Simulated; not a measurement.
Input file for the unnamed code:

Unnamed-code input:
```yaml
crystal:
  lattice:
    - [3.3711367546, -2.3671505854, 0.0]
    - [3.3711367546, 2.3671505854, 0.0]
    - [0.0, 0.0, 6.7380445586]
  atoms:
    - { symbol: Ba, position: [0.7507883233, 0.2492116767, 0.25] }
    - { symbol: Ba, position: [0.2492116767, 0.7507883233, 0.75] }
kpoints:
  mp_grid: { grid: [11, 11, 6] }
basis: { xc_grid: 2 }
hamiltonian:
  xc: lda
  pseudopotentials: { paw: { folder: ./paw }, kind: paw }
scf:
  occupations: { method: gaussian, width: 0.1 }
relax:
  f_tol: 0.002
  max_steps: 60
  cell: { stress_tol: 0.004 }
output: { eigenvalues: true }
```

Output (shortened):

```
Relaxation: its limit of steps is 60 (relax.max_steps)
Pseudopotentials: kind: paw
Pseudopotential: Ba, paw, valence charge 10
Functional definition: SPW92
Crystal: 2 atoms, lattice volume = 107.539 Å³
Basis set: ecut = 420 eV, 2103 PW (Γ), exchange–correlation on 60×60×96 points (8 copies of the dense FFT grid, shifted against one another)
Bands: 14, of which v1, the nominal top of the filled ones, is band 10 counted from 1 (9 counted from 0)
Symmetry: 8 space group operations
Space group: Cmcm (ITA 63), of the structure as read, at distance tolerance 4.8e-5 Å
k-points: 144 of 726
PAW frozen core: Ba, regenerated for the run's functional, and the local potential with it
Initial density: superposition of atomic densities (chi_scale 0.1, normalization cell)
Initial wavefunctions: pseudopotential atomic-orbital guess
Eigensolver: davidson
Functional: x = slater, c = lda
all-band conjugate gradients solve this SCF's bands
SCF 1 converged in 7 iterations: F = -11559.415963 eV  dr2 = 5.69e-10
relax step   1: F+E_penalty+E_count = -11559.41596268 eV  Δ(F+E_penalty+E_count) = +0.000e0 eV  max|allowed force component| = 5.088e-3 eV/Å  Δτ_max = 0.0000 Å  P = +0.021 GPa  Ω = 107.539 Å³  (7 SCF iters, dr2 threshold 1.00e-7 eV, accepted)
density extrapolation: transplant  |δρ|_rms = 4.527e-3 e/Å³  SAD shift = 1.004e-3 e/Å³
Crystal: 2 atoms, lattice volume = 107.606 Å³
Initial density: handed on by an earlier stage of this run
Initial wavefunctions: those handed on with the density
SCF 2 converged in 3 iterations: F = -11559.416003 eV  dr2 = 3.57e-9
relax step   2: F+E_penalty+E_count = -11559.41600279 eV  Δ(F+E_penalty+E_count) = -4.011e-5 eV  max|allowed force component| = 2.336e-3 eV/Å  Δτ_max = 0.0020 Å  P = +0.015 GPa  Ω = 107.606 Å³  energy of the carried Pulay correction = -2.211e-6 eV  (3 SCF …
density extrapolation: transplant  |δρ|_rms = 4.522e-3 e/Å³  SAD shift = 1.576e-3 e/Å³
Crystal: 2 atoms, lattice volume = 107.818 Å³
SCF 3 converged in 4 iterations: F = -11559.416054 eV  dr2 = 1.01e-9
relax step   3: F+E_penalty+E_count = -11559.41605356 eV  Δ(F+E_penalty+E_count) = -5.076e-5 eV  max|allowed force component| = 1.118e-3 eV/Å  Δτ_max = 0.0025 Å  P = -0.006 GPa  Ω = 107.818 Å³  energy of the carried Pulay correction = -9.146e-6 eV  (4 SCF …
density extrapolation: transplant  |δρ|_rms = 4.509e-3 e/Å³  SAD shift = 7.538e-4 e/Å³
Crystal: 2 atoms, lattice volume = 107.763 Å³
SCF 4 converged in 4 iterations: F = -11559.416075 eV  dr2 = 2.93e-10
relax step   4: F+E_penalty+E_count = -11559.41607455 eV  Δ(F+E_penalty+E_count) = -2.100e-5 eV  max|allowed force component| = 9.039e-5 eV/Å  Δτ_max = 0.0008 Å  P = -0.001 GPa  Ω = 107.763 Å³  energy of the carried Pulay correction = -7.367e-6 eV  (4 SCF …
density extrapolation: transplant  |δρ|_rms = 4.514e-3 e/Å³  SAD shift = 2.341e-4 e/Å³
Crystal: 2 atoms, lattice volume = 107.752 Å³
SCF 5 converged in 6 iterations: F = -11559.416076 eV  dr2 = 1.16e-13
relax step   5: F+E_penalty+E_count = -11559.41607624 eV  Δ(F+E_penalty+E_count) = -1.686e-6 eV  max|allowed force component| = 2.488e-5 eV/Å  Δτ_max = 0.0000 Å  P = +0.000 GPa  Ω = 107.752 Å³  energy of the carried Pulay correction = -6.993e-6 eV  (6 SCF iters, accepted)
Crystal: 2 atoms, lattice volume = 107.752 Å³
Basis set: ecut = 420 eV, 2103 PW (Γ), exchange–correlation on 60×60×90 points (8 copies of the dense FFT grid, shifted against one another)
Initial wavefunctions: pseudopotential atomic-orbital guess (no wavefunctions were taken with the density)
SCF 6 converged in 5 iterations: F = -11559.416083 eV  dr2 = 2.92e-14
relax step   6: F+E_penalty+E_count = -11559.41608303 eV  Δ(F+E_penalty+E_count) = -6.794e-6 eV  max|allowed force component| = 2.488e-5 eV/Å  Δτ_max = 0.0000 Å  P = +0.000 GPa  Ω = 107.752 Å³  stress off target by 1.70e-4 GPa  SCF on the basis re-selected at …
SCF converged after 5 iterations
Stability not checked: this state was not tested for a lower state beside it, because too few of the mixer's solves of this state at the end of the SCF gave a …
Free energy (F): -11559.416083 eV
Harris-Foulkes:  -11559.416083 eV  (|F-HF|=3.64e-12)
Internal energy: -11559.406178 eV  (E = F + TS)
E sigma→0 (E₀):  -11559.411130 eV
Entropy (-TS):   -0.009905 eV (-4.953 meV/atom)
Fermi energy:    6.842836 eV
--- Per-component energies (eV) ---
  E_band       = -145.093666
  E_kinetic    = 316.249211
  E_local      = -733.311442  (includes V_loc(G=0)·N_el)
  E_nonlocal   = 192.955163
  E_hartree    = 210.696077
  E_xc         = -390.107680
  E_vxc        = -253.353956  (∫ρ·V_xc dr)
  E_paw        = -10055.200737  (= ΣΔE_a)
  E_vpaw       = -89.024785  (= ΣTr[D̂ρ^β])
  E_aug_tail   = -0.000007  (compensation charges beyond the density's cutoff)
  E_ewald      = -1101.251802
  E_core_change = 0.565040  (= ΣΔE_core)
  E_smearing   = -0.009905  (= −TS)
  E_closure    = 0.000000  (closes the sum)
  Σ components = -11559.416083   (vs F -11559.416083, Δ=0.00e0)
--- Forces (eV/Å), atoms counted from 1 ---
  atom   1  Ba     0.00000000    -0.00002488     0.00000000
  atom   2  Ba     0.00000000     0.00002488     0.00000000
  max |Σ_I F_I| component: 0.0 eV/Å
--- Stress (GPa, compression-positive) ---
       -0.000026       0.000000       0.000000
        0.000000      -0.000093       0.000000
        0.000000       0.000000       0.000170
  P = ⅓ Tr σ = 0.0000 GPa (0.000 kbar)
  The stress holds the Pulay correction. Without it, at fixed plane waves, as pw.x and ABINIT print it: P = -0.0052 GPa
  The stress includes an estimate of the error left by incomplete SCF convergence (largest component  0.0000 GPa; it does not cover the PAW one-centre terms).
--- Band table (eV; the first three rows and the last of 144) ---
  k-point 0: bands = ["-21.8107", "-21.7258", "-7.3273", "-6.8072", "-6.5776", "-6.5688", "-6.5682", "-6.5682", "4.0494", "5.8459", "7.4769", "8.6896", "8.8038", "8.8085"]
  k-point 1: bands = ["-21.8051", "-21.7316", "-7.2811", "-6.7918", "-6.6246", "-6.5849", "-6.5770", "-6.5693", "4.2082", "5.8304", "7.5397", "8.4153", "8.6669", "8.7334"]
  k-point 2: bands = ["-21.7897", "-21.7473", "-7.1521", "-6.7741", "-6.7493", "-6.6299", "-6.5753", "-6.5709", "4.6424", "5.6701", "7.7228", "8.0460", "8.3519", "8.4343"]
  k-point 143: bands = ["-21.6963", "-21.6963", "-7.1980", "-7.1980", "-6.9947", "-6.9947", "-6.8039", "-6.8039", "6.6488", "6.6488", "7.1089", "7.1089", "8.2210", "8.2210"]
  band table: 14 of 14 bands, residual norms ≤ 1.0e-3 eV
--- Relaxed structure (5 steps of the walk, 5 accepted, 1 SCFs on fresh bases) ---
  F+E_penalty+E_count = -11559.41608303 eV   max|allowed force component| = 2.488e-5 eV/Å   (the final SCF, on the basis selected at the relaxed cell)
to start a new deck from the relaxed geometry:
  cell:  # Å, volume = 107.7520 Å³
    - [3.3631610121966373, -2.3805711647532553, -5.733989897137441e-19]
    - [3.3631610121966373, 2.3805711647532553, 5.7339898971382115e-19]
    - [0.0, 1.6321682137069612e-18, 6.729245689216938]
  atoms:
    - { symbol: Ba, position: [0.7499961310056424, 0.25000386899435756, 0.25] }
    - { symbol: Ba, position: [0.25000386899435756, 0.7499961310056424, 0.7499999999999999] }
```

Cost: around 110 core-seconds (rough) on shared cores.

The start is a slightly distorted bcc cell (W type, ideally Im-3m) of space group Cmcm. The LDA relaxation held this orthorhombic symmetry, not the cubic one, and ended very near ideal bcc. Scalar-relativistic: spin–orbit coupling is off unless named, which matters more the heavier the elements.

Potentials: the earlier of the program's two PAW sets. The files were generated under PBE; for other functionals the program regenerates the frozen cores, and for LDA and PBEsol the local potential too.

The unnamed code is a plane-wave DFT program.
